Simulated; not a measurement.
# CdS with Cl replacing S: do the settings matter for the field gradients?

This input was run with an electronic-structure code:

```yaml
crystal:
  lattice:
    - [8.3, 0.0, 0.0]
    - [-6.225, 10.7820162771, 0.0]
    - [0.0, 0.0, 13.474]
  atoms:
    - { symbol: Cd, position: [0.1666666666, 0.2222222222, 0.0] }
    - { symbol: Cd, position: [0.1666666666, 0.2222222222, 0.5] }
    - { symbol: Cd, position: [0.1666666666, 0.5555555556, 0.0] }
    - { symbol: Cd, position: [0.1666666666, 0.5555555556, 0.5] }
    - { symbol: Cd, position: [0.1666666666, 0.8888888889, 0.0] }
    - { symbol: Cd, position: [0.1666666666, 0.8888888889, 0.5] }
    - { symbol: Cd, position: [0.6666666666, 0.2222222222, 0.0] }
    - { symbol: Cd, position: [0.6666666666, 0.2222222222, 0.5] }
    - { symbol: Cd, position: [0.6666666666, 0.5555555556, 0.0] }
    - { symbol: Cd, position: [0.6666666666, 0.5555555556, 0.5] }
    - { symbol: Cd, position: [0.6666666666, 0.8888888889, 0.0] }
    - { symbol: Cd, position: [0.6666666666, 0.8888888889, 0.5] }
    - { symbol: Cd, position: [0.3333333334, 0.1111111111, 0.25] }
    - { symbol: Cd, position: [0.3333333334, 0.1111111111, 0.75] }
    - { symbol: Cd, position: [0.3333333334, 0.4444444444, 0.25] }
    - { symbol: Cd, position: [0.3333333334, 0.4444444444, 0.75] }
    - { symbol: Cd, position: [0.3333333334, 0.7777777778, 0.25] }
    - { symbol: Cd, position: [0.3333333334, 0.7777777778, 0.75] }
    - { symbol: Cd, position: [0.8333333334, 0.1111111111, 0.25] }
    - { symbol: Cd, position: [0.8333333334, 0.1111111111, 0.75] }
    - { symbol: Cd, position: [0.8333333334, 0.4444444444, 0.25] }
    - { symbol: Cd, position: [0.8333333334, 0.4444444444, 0.75] }
    - { symbol: Cd, position: [0.8333333334, 0.7777777778, 0.25] }
    - { symbol: Cd, position: [0.8333333334, 0.7777777778, 0.75] }
    - { symbol: Cl, position: [0.1666666666, 0.2222222222, 0.1875] }
    - { symbol: S, position: [0.1666666666, 0.2222222222, 0.6875] }
    - { symbol: S, position: [0.1666666666, 0.5555555556, 0.1875] }
    - { symbol: S, position: [0.1666666666, 0.5555555556, 0.6875] }
    - { symbol: S, position: [0.1666666666, 0.8888888889, 0.1875] }
    - { symbol: S, position: [0.1666666666, 0.8888888889, 0.6875] }
    - { symbol: S, position: [0.6666666666, 0.2222222222, 0.1875] }
    - { symbol: S, position: [0.6666666666, 0.2222222222, 0.6875] }
    - { symbol: S, position: [0.6666666666, 0.5555555556, 0.1875] }
    - { symbol: S, position: [0.6666666666, 0.5555555556, 0.6875] }
    - { symbol: S, position: [0.6666666666, 0.8888888889, 0.1875] }
    - { symbol: S, position: [0.6666666666, 0.8888888889, 0.6875] }
    - { symbol: S, position: [0.3333333334, 0.1111111111, 0.4375] }
    - { symbol: S, position: [0.3333333334, 0.1111111111, 0.9375] }
    - { symbol: S, position: [0.3333333334, 0.4444444444, 0.4375] }
    - { symbol: S, position: [0.3333333334, 0.4444444444, 0.9375] }
    - { symbol: S, position: [0.3333333334, 0.7777777778, 0.4375] }
    - { symbol: S, position: [0.3333333334, 0.7777777778, 0.9375] }
    - { symbol: S, position: [0.8333333334, 0.1111111111, 0.4375] }
    - { symbol: S, position: [0.8333333334, 0.1111111111, 0.9375] }
    - { symbol: S, position: [0.8333333334, 0.4444444444, 0.4375] }
    - { symbol: S, position: [0.8333333334, 0.4444444444, 0.9375] }
    - { symbol: S, position: [0.8333333334, 0.7777777778, 0.4375] }
    - { symbol: S, position: [0.8333333334, 0.7777777778, 0.9375] }
total_charge: 2
kpoints:
  mp_grid: { grid: [4, 2, 2], shift: [0.5, 0.5, 0.5] }
scf:
  occupations: { method: fermi_dirac, width: 0.01 }
hamiltonian:
  xc: pbe
  pseudopotentials: { kind: paw }
output:
  forces: true
  stress: true
  populations: true
  efg:
    quadrupole_moments_barn: { Cl: -0.08112, S: -0.0694 }
    contact_densities: true
```

It converged. Of its output the block on the nuclei alone is shown, without the SCF iterations, energies, forces and stress (one atom of each set, the first 14 sets):

```
--- PAW observables at the nuclei: V_zz in 10²¹ V/m², potentials from the cell's mean, atoms counted from 1 ---
  atom   1  Cd V_zz =    +8.967517   η = 0.0109   by run symmetry: allowed
            electrostatic potential = -7703.555335 V   contact ρ = 1035900.279985 e/Å³
  atom   2  Cd V_zz =    -0.688002   η = 0.1296   by run symmetry: allowed
            electrostatic potential = -7704.015318 V   contact ρ = 1035900.287293 e/Å³
  atom   3  Cd V_zz =    -0.399653   η = 0.8992   by run symmetry: allowed
            electrostatic potential = -7704.049207 V   contact ρ = 1035900.262028 e/Å³
  atom   4  Cd V_zz =    -0.764369   η = 0.8944   by run symmetry: allowed
            electrostatic potential = -7704.066882 V   contact ρ = 1035900.068973 e/Å³
  atom   5  Cd V_zz =    -0.369942   η = 0.9455   by run symmetry: allowed
            electrostatic potential = -7704.049550 V   contact ρ = 1035900.307209 e/Å³
  atom   6  Cd V_zz =    -0.731152   η = 0.9248   by run symmetry: allowed
            electrostatic potential = -7704.065513 V   contact ρ = 1035900.125516 e/Å³
  atom   7  Cd V_zz =    -0.365115   η = 0.4720   by run symmetry: allowed
            electrostatic potential = -7703.998645 V   contact ρ = 1035900.301287 e/Å³
  atom   8  Cd V_zz =    -0.861831   η = 0.5115   by run symmetry: allowed
            electrostatic potential = -7704.032754 V   contact ρ = 1035900.002791 e/Å³
  atom   9  Cd V_zz =    +0.523461   η = 0.7335   by run symmetry: allowed
            electrostatic potential = -7704.053426 V   contact ρ = 1035900.269707 e/Å³
  atom  10  Cd V_zz =    +0.806791   η = 0.9242   by run symmetry: allowed
            electrostatic potential = -7704.067008 V   contact ρ = 1035900.081136 e/Å³
  atom  11  Cd V_zz =    -0.405892   η = 0.8390   by run symmetry: allowed
            electrostatic potential = -7704.053754 V   contact ρ = 1035900.340809 e/Å³
  atom  12  Cd V_zz =    -0.723534   η = 0.8905   by run symmetry: allowed
            electrostatic potential = -7704.065517 V   contact ρ = 1035900.166182 e/Å³
  atom  13  Cd V_zz =    +9.294163   η = 0.1509   by run symmetry: allowed
            electrostatic potential = -7703.509287 V   contact ρ = 1035899.804736 e/Å³
  atom  14  Cd V_zz =    -0.181838   η = 0.3457   by run symmetry: allowed
            electrostatic potential = -7704.038358 V   contact ρ = 1035900.194266 e/Å³
```

Question: Can these gradients be trusted, and how do they compare with a run on standard settings?

Answer: Only as results of these settings. Against the standard input the change is `total_charge`: 1 → 2; `kpoints.mp_grid.grid`: [3, 2, 2] → [4, 2, 2]; `kpoints.mp_grid.shift`: not typed → [0.5, 0.5, 0.5]. A site carries the number of its first atom; V_zz in 10²¹ V/m².

| site | atom | V_zz standard | η standard | V_zz here | η here |
| --- | --- | --- | --- | --- | --- |
| Cd1 | 1 | 9.61 | 0.01 | 8.97 | 0.01 |
| Cd14 | 14 | 0.78 | 0.25 | -0.18 | 0.35 |
| Cd15 | 15 | 9.93 | 0.10 | 9.51 | 0.07 |
| Cd16 | 16 | 0.73 | 0.26 | -0.24 | 0.34 |
| Cd19 | 19 | 9.64 | 0.18 | 9.34 | 0.15 |
| Cd20 | 20 | 0.77 | 0.26 | 0.34 | 0.48 |
| Cl | 25 | 0.32 | 0.21 | 0.22 | 0.75 |
| S26 | 26 | 0.58 | 0.18 | 0.76 | 0.51 |
| S28 | 28 | 0.45 | 0.44 | 0.88 | 0.59 |
| S30 | 30 | 0.48 | 0.65 | 0.94 | 0.60 |
| S31 | 31 | 2.74 | 0.17 | 2.46 | 0.15 |
| S32 | 32 | 0.64 | 0.39 | 0.74 | 0.49 |
| S34 | 34 | 0.45 | 0.44 | 0.90 | 0.56 |
| S36 | 36 | 0.48 | 0.65 | 0.88 | 0.77 |
| S39 | 39 | 2.09 | 0.20 | 1.32 | 0.40 |
| S40 | 40 | 1.88 | 0.02 | 1.51 | 0.49 |
| S41 | 41 | 0.43 | 0.46 | 0.44 | 0.12 |
| S45 | 45 | 0.44 | 0.20 | 0.45 | 0.34 |

The largest change of V_zz along a kept axis is on S39, from 2.09 to 1.32. The whole tensor moves most on S36, by 1.25 along its most changed direction. In per cent, |V_zz| changes by -7 to -3 on Cd, -37 to -10 on S (all sites that start above 2). Where |V_zz| stays above 0.1 and the axes keep their order, η moves most on Cl, from 0.21 to 0.75. On S39, Cd7, Cd9 (not all in the table) V_xx and V_yy change places (or their axes turn by over 50°), so the two values of η hide a larger change. On Cd14, Cd20, Cd16, S32, S26, S36, S30, S28 and 14 more sites (not all in the table) the largest principal value lies along another axis in the second run, so the two V_zz can't be compared directly. The table leaves out 30 of the 48 sites, with |V_zz| up to 9.61; their tensors move by 0.74 at most along any direction. The statements above cover all sites. The changed cell holds a charge of +2 on a uniform background, so it isn't the same centre. It has an odd number of electrons and no spin polarisation, so the extra carrier is shared by both spins and spread out, where a real one carries spin and can localise. The gap no longer holds the Fermi energy in the changed run, so its gradients also hang on the k-mesh and the smearing. SCF iterations: 8 and 16.

On the reference run: The defect repeats with the cell of 48 atoms, so it feels its images: sites between two images don't show the values beside a lone defect, and zeros or small values of η there can come from the images' arrangement. Cd and S carry a gradient in the pure host already, so the values there aren't the defect's effect alone. A uniform background compensates the cell's charge. Without spin–orbit coupling (the program notes it for Cd) the gradients can shift by some per cent, and by up to a factor of two, as the program warns. The neighbours have not yet relaxed around the defect (largest force 1.4 eV/Å), so a real crystal will differ.

Timing: of two timed runs behind this (inputs of 48 atoms), the shorter took 2.6 min of wall time and the longer 4.8 min, on 4 threads of Arm Neoverse V2. Launch command: `dft run input.yaml --threads 4 --pin off --max-ram 10240MiB --backend cpu --events-out ev --progress --plain --runs-dir out`. The machines were shared, so the times are rough. The program was a development build.
